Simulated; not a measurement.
HgBr in space group I4/mmm (No. 139; Hg on 4e, Br on 4e) at seven volumes, PBE in a plane-wave PAW code, shape and atoms relaxed at each. One row is withheld.

```csv
V (Å³/atom),P (GPa)
31.689,?
32.734,0.57
33.779,0.25
34.823,0.00
35.868,-0.17
36.913,-0.31
37.957,-0.40
```

### Question
Fit the shown pressures and predict the withheld one.

### Answer
P = (3/2)B₀(x^(7/2) − x^(5/2))[1 + (3/4)(B′ − 4)(x − 1)] with x = (V₀/V)^(2/3). Least squares on the six rows gives V₀ = 34.850 Å³/atom, B₀ = 7.0 GPa, B′ = 8.84. At V = 31.689, x = 1.0654 and P = 1.00 GPa. The run itself gave 1.01 GPa.

The workflow started from an entry of the Crystallography Open Database (COD). Its standing as an ambient phase is unchecked. Symmetry was held in the PBE relaxation; its stability against distortions is not shown here. The volume lies over 15 % above that of the usual cell of this phase: another minimum, or an error of the functional. A crystal of weakly bound molecules computed without a dispersion correction: the cell and the soft elastic constants depend strongly on that. Scalar-relativistic: spin–orbit coupling is off unless named, which matters more the heavier the elements.

Potentials: the later of the program's two PAW sets.
